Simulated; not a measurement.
ZnF2:
```cif
data_F8Zn4
_chemical_formula_sum 'Zn4 F8'
_space_group_name_H-M_alt 'Pbcn'
_space_group_IT_number 60
_space_group_name_Hall '-P 2n 2ab'
_cell_length_a 4.67324
_cell_length_b 5.65988
_cell_length_c 5.13896
_cell_angle_alpha 90.000
_cell_angle_beta 90.000
_cell_angle_gamma 90.000
loop_
_atom_site_label
_atom_site_type_symbol
_atom_site_symmetry_multiplicity
_atom_site_Wyckoff_symbol
_atom_site_fract_x
_atom_site_fract_y
_atom_site_fract_z
_atom_site_occupancy
Zn1 Zn 4 c 0.00000 0.16178 0.75000 1
F1 F 8 d 0.23144 0.11227 0.41955 1
```

Relaxed at zero pressure with plane-wave PAW r²SCAN.

Question: The volume is raised by 9 % and shape and atoms relax at that volume. What pressure results, and how do the axes share the change?

Answer: -7.9 GPa; a 3.5 %, b 3.2 %, c 2.1 %; the energy rises by 27 meV/atom.

Question: The gap sampled on the k-mesh is 4.43 eV before. And after?

Answer: 4.24 eV.

Question: Give the new structure.

Answer: 
Space group Pbcn (No. 60); a = 4.8353 Å, b = 5.8402 Å, c = 5.2466 Å, α = β = γ = 90.00°

```
atom  site  symmetry       x       y       z
----  ----  --------  ------  ------  ------
Zn      4c       .2.  0.0000  0.1586  0.7500
F       8d         1  0.2233  0.1203  0.4187
```

The phase is kept; no other phase was compared at this pressure.

The workflow started from a Materials Project entry (that database holds measured and hypothetical structures alike); the Crystallography Open Database copy checked does not list it. COD files the formula under space group No. 136, so this cell is another polymorph or a model. Whether it is the stable phase at ambient conditions was not checked. The r²SCAN relaxation kept the symmetry of its start; whether a distortion lowers the energy is not shown.

Potentials: the later of the program's two PAW sets.
